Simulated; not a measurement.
WN:
Space group P-6m2 (No. 187); a = 2.8499 Å, b = 2.8499 Å, c = 2.8945 Å, α = 90.00°, β = 90.00°, γ = 120.00°

| atom | site | symmetry | x | y | z |
|---|---|---|---|---|---|
| W | 1a | -6m2 | 0.0000 | 0.0000 | 0.0000 |
| N | 1f | -6m2 | 0.6667 | 0.3333 | 0.5000 |

Relaxed at zero pressure with plane-wave PAW r²SCAN.

### Question
The volume is lowered by 6 % and shape and atoms relax at that volume. What pressure results, and how do the axes share the change?

### Answer
28.3 GPa; a -2.2 %, b -2.2 %, c -1.7 %; the energy rises by 51 meV/atom.

### Question
Give the new structure.

### Answer

Space group P-6m2 (No. 187); a = b = 2.787 Å, c = 2.845 Å, α = β = 90.00°, γ = 120.00°

```
atom  site  symmetry       x       y       z
----  ----  --------  ------  ------  ------
W       1a      -6m2  0.0000  0.0000  0.0000
N       1f      -6m2  0.6667  0.3333  0.5000
```

The phase is kept; no other phase was compared at this pressure.

The cell is a constructed one: a structure type filled with these elements; the Crystallography Open Database files this formula in space group No. 187, but the cells were not matched. Its standing as an ambient phase is unchecked. The cell was relaxed with r²SCAN under the symmetry of its start; its stability against distortions is not shown here. The run is not spin-polarised. Spin–orbit coupling is left out wherever it is not named.

Potentials: the later of the program's two PAW sets.
